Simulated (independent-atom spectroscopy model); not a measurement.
**Microprobe k-ratios of LaAg**

Material: LaAg, density 7.71 g/cm³ (from a cell in the Crystallography Open Database). Simulated microprobe data: single-scattering Monte Carlo (8000 tracks, Dirac elastic cross sections, Joy-Luo stopping), k-ratios against notional pure-element standards, absorption on the way out, no fluorescence or Coster-Kronig feeding. H to Be give no line.

Beam 15 keV at normal incidence, take-off angle 52.5°.

```
 line  mass share (%)  k-ratio  k / mass fraction  escaping fraction  mean depth (nm)
La Lα            56.3    0.523               0.93               0.90              190
Ag Lα            43.7    0.435               1.00               0.86              210
```

Run: 0.71 s of CPU time on 1 thread of Intel(R) Xeon(R) Processor @ 2.60GHz (shared host), peak memory 0.87 GiB. The time includes the standards where they had not yet been cached.
